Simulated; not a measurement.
Phonons of a relaxed structure of Na$_{2}$Te by density-functional perturbation theory (low response-accuracy setting, no LO–TO term) at Γ and zone-boundary points with q components 0 or ½ of the primitive reciprocal vectors. Calculation: PBE (plane waves to 420 eV, PAW, scalar-relativistic). Γ-centred k-mesh 6×6×6, Fermi–Dirac smearing 0.05 eV.

```yaml
crystal:
  lattice:
    - [0.00000, 3.66532, 3.66532]
    - [3.66532, 0.00000, 3.66532]
    - [3.66532, 3.66532, 0.00000]
  atoms:
    - { symbol: Na, position: [0.25000, 0.25000, 0.25000] }
    - { symbol: Na, position: [0.75000, 0.75000, 0.75000] }
    - { symbol: Te, position: [0.00000, 0.00000, 0.00000] }
```

Space group Fm-3m (No. 225), anti-fluorite type.

| q | wavenumbers (cm⁻¹; i marks imaginary) |
|---|---|
| Γ | 0 (×3), 131 (×3), 151 (×3) |
| L (½, 0, 0) | 46 (×2), 91, 134, 135 (×2), 140 (×2), 166 |
| X (½, ½, 0) | 66 (×2), 91, 102, 106 (×2), 156 (×2), 196 |

Q: What do these wavenumbers say about the structure?

A: No instability shows at these points (nothing beyond 15i cm⁻¹, the threshold used here). Other wavevectors were not sampled, so this does not prove stability.

No spin polarisation in the result.
